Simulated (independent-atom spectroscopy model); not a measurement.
**X-ray reflectivity of AlAs / SrTiO₃**

Calculated: specular X-ray reflectivity by Parratt recursion with Névot-Croce roughness and Henke factors; no beam divergence or background; θ is the grazing angle of incidence, not 2θ. Photon energy 8047.8 eV; layers from the top.

| layer | density (g/cm³) | thickness (nm) | roughness of its top (nm) |
| --- | --- | --- | --- |
| AlAs | 3.45 | 4.46 | 0.85 |
| SrTiO₃ | 5.12 | substrate | 0.14 |

(θ (°), log₁₀ R): (0.100, -0.01), (0.150, -0.02), (0.200, -0.03), (0.250, -0.05), (0.300, -0.13), (0.350, -1.06), (0.400, -1.75), (0.450, -2.37), (0.500, -3.06), (0.550, -3.85), (0.600, -3.83), (0.650, -3.50), (0.700, -3.34), (0.750, -3.28), (0.800, -3.26), (0.850, -3.29), (0.900, -3.35), (0.950, -3.43), (1.000, -3.53), (1.050, -3.65), (1.100, -3.78), (1.150, -3.94), (1.200, -4.12), (1.250, -4.32), (1.300, -4.54), (1.350, -4.77), (1.400, -5.00), (1.450, -5.18), (1.500, -5.26), (1.550, -5.25), (1.600, -5.21), (1.650, -5.17), (1.700, -5.14), (1.750, -5.13), (1.800, -5.13), (1.850, -5.16), (1.900, -5.20), (1.950, -5.24), (2.000, -5.30), (2.050, -5.36), (2.100, -5.43), (2.150, -5.49), (2.200, -5.56), (2.250, -5.62), (2.300, -5.67), (2.350, -5.72), (2.400, -5.76), (2.450, -5.81), (2.500, -5.84), (2.550, -5.88), (2.600, -5.91), (2.650, -5.94), (2.700, -5.98), (2.750, -6.01), (2.800, -6.05), (2.850, -6.08), (2.900, -6.12), (2.950, -6.15), (3.000, -6.19), (3.050, -6.22)

The reflectivity stays below one half from 0.35° on. Away from its ends the grid shows 2 minima deeper than 0.02 in log₁₀ R, and log₁₀ R is -6.2 at 3.05°.
